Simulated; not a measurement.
**CmP (PbO-type structure)**

Method: PBE, scalar-relativistic; collinear spin; PAW, 420 eV, Γ-centred 6×6×8 mesh, 0.05 eV Gaussian smearing. The datasets are the program's generated set soft_2.

```yaml
crystal:
  lattice:
    - [5.30769, 0.00000, 0.00000]
    - [0.00000, 5.30769, 0.00000]
    - [0.00000, 0.00000, 4.22625]
  atoms:
    - { symbol: Cm, position: [0.50000, 0.00000, 0.23299] }
    - { symbol: Cm, position: [0.00000, 0.50000, 0.76701] }
    - { symbol: P, position: [0.00000, 0.00000, 0.00000] }
    - { symbol: P, position: [0.50000, 0.50000, 0.00000] }
```

This is a trial structure: such lanthanide and actinide compounds mostly take the rock-salt structure.

The geometry is fixed. Moments are started on Cm in several ways. Signs follow the order of those atoms. q is the propagation vector of an order in a doubled cell, in units of this cell's reciprocal vectors; doubled cells take an equivalent mesh or are counted from a ferromagnetic run in the same cell, unless said otherwise. Energies count from the first row, the state in which the cell was relaxed.

The starts:
- ferromagnetic
- no spin polarisation
- antiferromagnetic in the cell, signs +-
- antiparallel, q = (0, 0, 1/2), signs ++--
- antiparallel, q = (0, 1/2, 0), signs ++--
- antiparallel, q = (0, 1/2, 1/2), signs ++--

**Question.** Which start ends lowest?

**Answer.** Lowest: antiferromagnetic in the cell, signs +-.

| start | largest typed moment (μB) | ΔE (meV/atom) | gap on the mesh (eV) | P (GPa) | final spin moments (μB) |
| --- | --- | --- | --- | --- | --- |
| ferromagnetic | 7.28 | 0.0 | metal | -5.1 | Cm 6.63; P -0.06 |
| no spin polarisation | 0.00 | 2533.4 | metal | -10.0 | none |
| antiferromagnetic in the cell, signs +- | 7.00 | -13.9 | 0.03 | -5.2 | Cm 6.56, -6.56 |
| antiparallel, q = (0, 0, 1/2), signs ++-- | 7.00 | -12.0 | 0.08 | -5.2 | Cm 6.56, -6.56 |
| antiparallel, q = (0, 1/2, 0), signs ++-- | 7.00 | -11.2 | 0.08 | -5.2 | Cm 6.58, -6.58 |
| antiparallel, q = (0, 1/2, 1/2), signs ++-- | 7.00 | -8.6 | 0.07 | -5.1 | Cm 6.57, -6.57 |

The next distinct energy lies only 2.0 meV/atom above the lowest at one geometry; relaxing each state, or a finer mesh, could change the order.

The program noted a lower state or an instability beside: ferromagnetic; antiparallel, q = (0, 0, 1/2), signs ++--; antiparallel, q = (0, 1/2, 0), signs ++--; antiparallel, q = (0, 1/2, 1/2), signs ++--. The lower rows of the table may be what it saw.

The doubled cells keep the moments of one cell parallel, so none builds on the lowest order.

The row without spin polarisation prices the pairing of the open shell's electrons, not a magnetic ordering energy.

Gaps under about 0.06 eV aren't resolved at this smearing.

Only orders that fit these small cells were tried, so the real crystal's order may be another.

Hund's first rule gives Cm³⁺ with 7 f electrons 7 unpaired spins, a spin moment of 7 μB; the run has 6.56 μB on Cm (atomic spheres) and 7.25 f electrons on orthogonalised orbitals. The moment is close to the ion's, so in this run the shell is localised and nearly fully polarised.

Without a U the 5f levels of Cm lie too near the Fermi level, so their share of the states there, and what hangs on it, is overstated. Scalar-relativistic only: spin–orbit splittings of the heavy atoms' levels are missing. Site moments are of spin, integrated over atomic spheres.

A lower state of the open shells can't be excluded.

Run times: 8 of the runs behind this (inputs of 4 to 8 atoms) needed 8.7 s to 2 min of wall time each (median 67 s), on 2 threads (processor not recorded). Among them: PBE single point (6 runs, 4 to 8 atoms), 8.7 to 90 s each; PBE fixed-volume relaxation (4 atoms), 1.8 min. Each time covers all that its run computed. The program was a development build.
